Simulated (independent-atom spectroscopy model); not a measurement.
## X-ray reflectivity of Nb₂O₅ / Pt / GaAs

Simulated: specular X-ray reflectivity by Parratt recursion with Névot-Croce roughness and Henke factors; no beam divergence or background; θ is the grazing angle of incidence, not 2θ. Photon energy 17479.3 eV; layers from the top.

| layer | density (g/cm³) | thickness (nm) | roughness of its top (nm) |
| --- | --- | --- | --- |
| Nb₂O₅ | 4.06 | 23.5 | 0.63 |
| Pt | 21.37 | 3.58 | 0.21 |
| GaAs | 5.32 | substrate | 0.36 |

(θ (°), log₁₀ R): (0.070, -0.01), (0.090, -0.01), (0.110, -0.02), (0.130, -0.04), (0.150, -0.28), (0.170, -0.15), (0.190, -0.33), (0.210, -0.39), (0.230, -0.37), (0.250, -0.54), (0.270, -0.68), (0.290, -0.66), (0.310, -0.76), (0.330, -0.97), (0.350, -1.03), (0.370, -1.06), (0.390, -1.24), (0.410, -1.46), (0.430, -1.51), (0.450, -1.59), (0.470, -1.84), (0.490, -2.10), (0.510, -2.16), (0.530, -2.30), (0.550, -2.69), (0.570, -3.14), (0.590, -3.24), (0.610, -3.42), (0.630, -3.69), (0.650, -3.79), (0.670, -3.79), (0.690, -3.40), (0.710, -3.12), (0.730, -3.09), (0.750, -3.13), (0.770, -3.06), (0.790, -2.96), (0.810, -2.98), (0.830, -3.05), (0.850, -3.06), (0.870, -3.04), (0.890, -3.10), (0.910, -3.20), (0.930, -3.26), (0.950, -3.29), (0.970, -3.38), (0.990, -3.53), (1.010, -3.63), (1.030, -3.71), (1.050, -3.85), (1.070, -4.06), (1.090, -4.24), (1.110, -4.37), (1.130, -4.53), (1.150, -4.71), (1.170, -4.81), (1.190, -4.77), (1.210, -4.64), (1.230, -4.54), (1.250, -4.48)

The reflectivity stays below one half from 0.19° on. Away from its ends the grid shows 6 minima deeper than 0.02 in log₁₀ R, and log₁₀ R is -4.5 at 1.25°. Above the critical angle this step would barely resolve the fastest fringes.
